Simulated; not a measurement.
## Property card for CaTiO3

CaTiO$_{3}$:
```xyz
10
Lattice="2.6996 1.5586 4.4423 -2.6996 1.5586 4.4423 0.0000 -3.1173 4.4423" Properties=species:S:1:pos:R:3 pbc="T T T"
Ca     0.0000     0.0000     3.6790
Ca     0.0000     0.0000    10.3425
Ti     0.0000     0.0000     0.2159
Ti     0.0000     0.0000     6.8794
O      1.5270     0.4342     5.5886
O     -1.1395     1.1053     5.5886
O     -0.3875    -1.5395     5.5886
O      0.3875     1.5777     7.8097
O     -1.5601    -0.4533     7.8097
O      1.1726    -1.1244     7.8097
```

Space group R3c (No. 161); conventional cell a = b = 5.3993 Å, c = 13.3270 Å, α = β = 90.00°, γ = 120.00°.

Method: plane-wave PAW PBEsol. Geometry: relaxed at this level of theory. Other levels are named where they apply.

### Cell and energy

* **Volume per atom**: 11.22 Å³
* **Density**: 4.03 g/cm³
* **Formation energy from the elements (no fitted shifts)**: -3.20 eV/atom

### Electronic structure

- Band gap: 2.85 eV (indirect)
- Valence-band maximum: at F
- Conduction-band minimum: at Γ
- Smallest direct gap on the standard path: 2.95 eV
- Electron effective mass, band 1 of 2 at the edge: 6.2 along x, 0.95 along z (mₑ)
- Electron effective mass, band 2 of 2 at the edge: 0.95 along x, 0.95 along z (mₑ)
- HSE06 gap on the PBEsol cell: 4.43 eV

### Magnetism

- Magnetic order: non-magnetic (starting moments vanished)

### Mechanics

- Bulk modulus (Birch–Murnaghan fit) = 142 GPa
- Pressure derivative B′ = 6.9
- Elastic constants (relaxed ions, GPa) = C11 = 317, C12 = 134, C13 = 80.6, C14 = 19.2, C33 = 192, C44 = 64.6
- Mechanical stability = stable (all eigenvalues of C positive)
- Hill bulk and shear moduli = 151 and 76.0 GPa
- Young's modulus = 195 GPa
- Poisson's ratio = 0.28
- Debye temperature from the elastic constants = 644 K
- Piezoelectric stress constants (proper, relaxed ions, C/m²) = e15 = e24 = 3.62, e16 = e21 = -1.61, e22 = 1.61, e31 = e32 = 1.59, e33 = 5.35

### Dielectric response

Electronic dielectric constant ε∞ (DFPT): 5.92 (xx = yy), 5.48 (zz)
Static dielectric constant ε0 (ions relaxed, cell fixed): 58.4 (xx = yy), 42.1 (zz)
Born charges (a third of the trace): Ca +2.49, Ti +6.27, O -2.92 e
Largest static χ(2) component: 46 pm/V

### Phonons

- Highest zone-centre frequency (without LO–TO term) = 815 cm^-1
- Zone-centre stability = no imaginary mode at Γ
- Dynamical stability on the path = stable (no imaginary branch)
- Zero-point energy = 64.2 meV/atom
- Vibrational entropy at 300 K = 19.1 J/(K·mol of atoms)

The start of the workflow was typed in or built on a structure type; neither database checked (COD, Materials Project) lists it. COD files the formula under space group No. 11, 62, 65, 140, 221. Its standing as an ambient phase is unchecked. Symmetry was held in the PBEsol relaxation. The workflow began spin-polarised and lost its moments. Signs of piezoelectric constants follow the polarity of the cell as given. The references are the lowest solids computed at this level, not always the standard phases (solids in place of the gases).

Potentials: the later of the program's two PAW sets.
